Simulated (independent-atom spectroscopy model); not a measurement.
**CsHg: photoelectron survey**

Material: CsHg, density 5.677 g/cm³ (from a DFT-relaxed cell). Simulated survey. Each area is atoms × Dirac-Hartree-Slater cross section × dipole angular factor (unpolarised light) × TPP-2M mean free path, with flat transmission and tabulated elemental binding energies, so there are no chemical shifts. The TPP-2M gap parameter is set to 0, which shortens the paths if the solid is an insulator. At this photon energy non-dipole terms are ignored and TPP-2M is extrapolated. Listed are full shells bound by more than 14 eV, with kinetic energy above 150 eV and area above 1 % of the strongest (a doublet is listed only if both partners pass the cuts on binding and kinetic energy, and then whole if its stronger partner passes 1 %); Auger lines and the 2s levels of N, O and F are left out, and shallow levels are bands in real solids.

Conditions: photon energy 5414.7 eV, 45° between source and analyser.

```csv
binding energy (eV),assignment,relative intensity
64.5,Hg 5p3/2,4.6
77.5,Cs 4d5/2,3.3
79.8,Cs 4d3/2,2.3
83.1,Hg 5p1/2,2.6
99.9,Hg 4f7/2,5.3
104.0,Hg 4f5/2,4.3
127.0,Hg 5s,2.3
161.3,Cs 4p3/2,7.0
172.4,Cs 4p1/2,3.9
232.3,Cs 4s,4.0
358.8,Hg 4d5/2,26.6
378.2,Hg 4d3/2,19.5
576.6,Hg 4p3/2,24.2
680.2,Hg 4p1/2,12.7
726.6,Cs 3d5/2,17.5
740.5,Cs 3d3/2,12.5
802.2,Hg 4s,9.6
1003.0,Cs 3p3/2,30.5
1071.0,Cs 3p1/2,16.9
1211.0,Cs 3s,14.4
2295.0,Hg 3d5/2,100.0
2385.0,Hg 3d3/2,71.9
2847.0,Hg 3p3/2,61.7
3279.0,Hg 3p1/2,26.2
3562.0,Hg 3s,15.2
```
